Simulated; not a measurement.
Question: Monolayer Ti2CClF (Janus MXene-type, P3m1 in the vacuum cell, 5 atoms) is relaxed with plane-wave PAW r²SCAN+D4. What in-plane lattice and thickness result?

Answer: a = 3.130 Å; 5.12 Å between the outermost nuclei.

Electronic character: metallic. Work function: 4.47 eV on the Cl side, 4.65 eV on the F side. Step of the vacuum level across the layer: 0.18 eV. Bader charges: F -0.80, Ti +1.70 to +1.82, C -2.04, Cl -0.68 e.

The layer was typed in or built on a layer type; whether it exists free-standing was not checked. The cell was relaxed with r²SCAN+D4 under the symmetry of its start; its stability against distortions is not shown here. The run is not spin-polarised. Without spin polarisation and U, an open-shell compound can come out a false metal.

Potentials: the later of the program's two PAW sets.
